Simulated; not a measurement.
CaO:
```xyz
2
Lattice="0.0000 2.3540 2.3540 2.3540 0.0000 2.3540 2.3540 2.3540 0.0000" Properties=species:S:1:pos:R:3 pbc="T T T"
Ca     0.0000     0.0000     0.0000
O      2.3540     2.3540     2.3540
```

Tensor components refer to the Cartesian frame of this cell.

Problem. Give the high-frequency dielectric tensor and the Born effective charge tensors of the independent atoms from DFPT, plane-wave PAW LDA.

Solution. 
ε∞:
```
3.88  0.00  0.00
0.00  3.88  0.00
0.00  0.00  3.88
```
Z* of atom 1 (Ca), rows: field, columns: displacement, in e:
```
2.37  0.00  0.00
0.00  2.37  0.00
0.00  0.00  2.37
```
Z* of atom 2 (O), rows: field, columns: displacement, in e:
```
-2.37   0.00   0.00
 0.00  -2.37   0.00
 0.00   0.00  -2.37
```

Space group Fm-3m (rock salt). The LDA relaxation kept the symmetry of its start; phonons on a q-mesh show no instability.

Potentials: the later of the program's two PAW sets.
